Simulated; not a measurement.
# One site varied: rock salt compounds of K

All rows share the structure (rock salt) and keep K fixed, while the element on the remaining site is varied. Ratios to the reference expose how stiffness follows bond length.

The yardstick is KCl.

**Data**

Levels of theory: bond length, volume per atom: PBEsol, relaxed cell; bulk modulus, shear modulus: PBEsol, elastic tensor, Hill average; gap: PBEsol.

The figures follow from the printed values by these rules: ln(d/d_ref), a natural logarithm; ln(K/K_ref), a natural logarithm; relative value = row/reference.

```csv
crystal,shortest bond (Å),V (Å³/atom),K (GPa),G (GPa),gap (eV),ln(d/d_ref),ln(K/K_ref),K (relative)
"KCl (rock salt), reference",3.122,30.42,18.5,10.0,5.10,0.000,0.000,1.00
KI (rock salt),3.504,43.00,12.2,6.1,3.87,0.115,−0.416,0.66
KF (rock salt),2.653,18.68,33.2,18.1,6.15,−0.163,0.585,1.79
KBr (rock salt),3.275,35.13,15.4,8.2,4.34,0.048,−0.183,0.83
```

Spin–orbit coupling is left out unless named; in separate runs it moves the gap by KI −0.31 eV (r²SCAN), KBr −0.16 eV (r²SCAN).

**Worked example**

The steps for KI:

1. ln(d/d_ref): ln(3.504/3.122) = 0.115
2. ln(K/K_ref): ln(12.2/18.5) = −0.416
3. relative bulk modulus: 12.2/18.5 = 0.66

**Result**

Ranking by relative bulk modulus, highest first: KF (1.79 ± 0.090), KCl (1.00 ± 0.050), KBr (0.83 ± 0.042), KI (0.66 ± 0.033). The ± follows from allowances picked for this note (bulk modulus 5 %), carried to first order and added in quadrature, each row's own inputs moving alone; ≈ joins neighbours closer than their two ± added in quadrature.

**Caveats**

Members need not be the stable phase of their formula. Rows are a sample of the computed members of this series, without regard to agreement with measurement. Limits of the draw: no layered crystals, gaps over 0.2 eV where gaps are compared; for moduli and speeds, an anisotropy index under 2.5, no layered crystals. As a rule kept out of such tables: 4f compounds, open-shell compounds run without a Hubbard term, cells found unstable in the tests at hand, cells close to a higher symmetry, and runs set to a pressure or over 12 % in volume from the crystal's fullest run.
